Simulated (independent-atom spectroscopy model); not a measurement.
# K₃GeH₂NO₃: X-ray fluorescence

Material: K₃GeH₂NO₃, density 2.709 g/cm³ (from a DFT-relaxed cell). Calculated with the Sherman equation for a thick sample under monochromatic light: primary fluorescence only, ideal detector. Only a fixed set of main lines is modelled (Kα, Kβ; from Sc Lℓ, Lη, Lα, Lβ1-4,6,15, Lγ1-3; from Gd Mα and Mβ, which are rough), and Siegbahn partners within 80 eV are merged at their weighted mean. Lines under 1 keV or 0.3 % are left out.

Input settings:

```yaml
task: "xrf"
elements: ["K", "Ge", "H", "N", "O"]
counts: [3, 1, 2, 1, 3]
density: 2.709   # g/cm^3
photon_energy: 22.163   # keV
incidence_angle: 45   # deg
take_off_angle: 45   # deg
```

Conditions: 22.163 keV photons, incidence 45°, take-off 45° from the surface.

```tsv
energy (keV)	assignment	relative intensity	depth (μm)
3.313	K Kα1,2	2.1	7.7
9.876	Ge Kα1,2	100.0	41
10.980	Ge Kβ1,3	18.0	52
11.101	Ge Kβ2	0.40	53
```

The depth is the 1/e sampling depth of each line in this geometry.

No peak is listed for H, N, O: its lines are not excited, lie outside the range or fall under the cut.
